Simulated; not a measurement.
Consider the following.

Y2N:
```yaml
crystal:
  lattice:
    - [3.46383, 0.00000, 0.00000]
    - [-1.73191, 2.99976, 0.00000]
    - [0.00000, 0.00000, 5.92871]
  atoms:
    - { symbol: N, position: [0.00000, 0.00000, 0.00000] }
    - { symbol: Y, position: [0.33333, 0.66667, 0.22155] }
    - { symbol: Y, position: [0.66667, 0.33333, 0.77845] }
```

This is the PBEsol-relaxed structure.

### Question
All from the unnamed program at the PBEsol level (PAW), unless another level is named. Estimate the electronic character.

### Answer
metallic (no gap).

### Question
Next, the formation energy from the elements (no fitted shifts)?

### Answer
-112 kJ/mol of atoms.

### Question
What about the density of states at the Fermi level?

### Answer
1.2 states/eV per atom (mean over ±0.08 eV).

### Question
And the gap with spin–orbit coupling?

### Answer
none (metallic).

Space group P-3m1 (anti-CdI2 type). A made-up cell: these elements were put on the sites of a structure type; neither database checked (COD, Materials Project) lists it. Whether it is the stable phase at ambient conditions was not checked. Symmetry was held in the PBEsol relaxation; of distortions, only those at the zone centre were tested. No spin polarisation was allowed. With an odd number of electrons in the cell and no spin polarisation, the count alone makes it a metal. The references are the lowest solids computed at this level, not always the standard phases (solids in place of the gases). Spin–orbit coupling is left out wherever it is not named.

Potentials: the earlier of the program's two PAW sets. The files were generated under PBE; for other functionals the program regenerates the frozen cores, and for LDA and PBEsol the local potential too.
